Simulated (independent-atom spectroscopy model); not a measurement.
## X-ray reflectivity of Nb₂O₅ / HfO₂ / MgO / Pt / Si

Simulated: specular X-ray reflectivity by Parratt recursion with Névot-Croce roughness and Henke factors; no beam divergence or background; θ is the grazing angle of incidence, not 2θ. Photon energy 8047.8 eV; layers from the top.

```csv
layer,density (g/cm³),thickness (nm),roughness of its top (nm)
Nb₂O₅,4.18,9.16,0.32
HfO₂,8.43,2.05,0.62
MgO,3.56,2.57,0.44
Pt,21.22,2.43,0.81
Si,2.33,substrate,0.81
```

| θ (°) | log₁₀ R |
| --- | --- |
| 0.1 | -0.01 |
| 0.15 | -0.02 |
| 0.2 | -0.03 |
| 0.25 | -0.06 |
| 0.3 | -0.11 |
| 0.35 | -0.31 |
| 0.4 | -0.73 |
| 0.45 | -0.64 |
| 0.5 | -0.68 |
| 0.55 | -0.95 |
| 0.6 | -1.35 |
| 0.65 | -1.37 |
| 0.7 | -1.24 |
| 0.75 | -1.26 |
| 0.8 | -1.43 |
| 0.85 | -1.65 |
| 0.9 | -1.72 |
| 0.95 | -1.69 |
| 1 | -1.73 |
| 1.05 | -1.89 |
| 1.1 | -2.18 |
| 1.15 | -2.56 |
| 1.2 | -2.79 |
| 1.25 | -2.81 |
| 1.3 | -2.90 |
| 1.35 | -3.22 |
| 1.4 | -3.94 |
| 1.45 | -5.45 |
| 1.5 | -4.02 |
| 1.55 | -3.84 |
| 1.6 | -4.05 |
| 1.65 | -4.74 |
| 1.7 | -5.69 |
| 1.75 | -4.53 |
| 1.8 | -4.29 |
| 1.85 | -4.34 |
| 1.9 | -4.61 |
| 1.95 | -4.98 |
| 2 | -5.17 |
| 2.05 | -5.12 |

The reflectivity stays below one half from 0.35° on. Away from its ends the grid shows 6 minima deeper than 0.02 in log₁₀ R, and log₁₀ R is -5.1 at 2.05°.
